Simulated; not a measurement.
Li$_{2}$S (anti-fluorite, Fm-3m), LDA in a plane-wave PAW code: ε∞ = 4.01, cell volume 43.13 Å³. Infrared-active transverse modes:

| ω_TO (cm⁻¹) | oscillator strength S_xx (e²/amu) |
|---|---|
| 354.5 | 0.3454 |

**Question.** Compute the static dielectric constant.

**Answer.** Each mode adds (4.921e7/V) S/ω²: 3.14. So ε0 = 7.15.

**Question.** What LO frequency does the Lyddane–Sachs–Teller relation give?

**Answer.** ω_LO = ω_TO √(ε0/ε∞) = 473 cm⁻¹.

Symmetry was held in the LDA relaxation; phonons on a q-mesh show no instability.

Potentials: the later of the program's two PAW sets.
